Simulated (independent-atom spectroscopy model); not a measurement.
X-ray reflectivity of Nb₂O₅ / TiSi₂ / GaAs

Model calculation of the specular X-ray reflectivity by Parratt recursion with Névot-Croce roughness and Henke factors; no beam divergence or background; θ is the grazing angle of incidence, not 2θ. Photon energy 6930.3 eV; layers from the top.

```
layer  density (g/cm³)  thickness (nm)  roughness of its top (nm)
Nb₂O₅             4.55            2.07                       0.19
TiSi₂             3.93            5.07                       0.69
 GaAs             5.32       substrate                       0.37
```

```csv
θ (°),log₁₀ R
0.1,-0.02
0.15,-0.02
0.2,-0.04
0.25,-0.05
0.3,-0.08
0.35,-0.21
0.4,-1.20
0.45,-1.68
0.5,-1.87
0.55,-1.96
0.6,-2.02
0.65,-2.10
0.7,-2.19
0.75,-2.30
0.8,-2.42
0.85,-2.56
0.9,-2.72
0.95,-2.88
1,-3.05
1.05,-3.19
1.1,-3.30
1.15,-3.37
1.2,-3.41
1.25,-3.42
1.3,-3.44
1.35,-3.46
1.4,-3.50
1.45,-3.56
1.5,-3.64
1.55,-3.73
1.6,-3.83
1.65,-3.95
1.7,-4.07
1.75,-4.18
1.8,-4.26
1.85,-4.31
1.9,-4.33
1.95,-4.33
2,-4.32
2.05,-4.33
2.1,-4.35
2.15,-4.38
2.2,-4.43
2.25,-4.50
2.3,-4.58
2.35,-4.67
2.4,-4.76
2.45,-4.84
2.5,-4.90
2.55,-4.93
2.6,-4.94
2.65,-4.94
2.7,-4.94
2.75,-4.94
2.8,-4.95
2.85,-4.97
2.9,-5.01
2.95,-5.06
3,-5.13
3.05,-5.19
```

The reflectivity stays below one half from 0.4° on. Away from its ends the grid shows no minima deeper than 0.02 in log₁₀ R, and log₁₀ R is -5.2 at 3.05°.
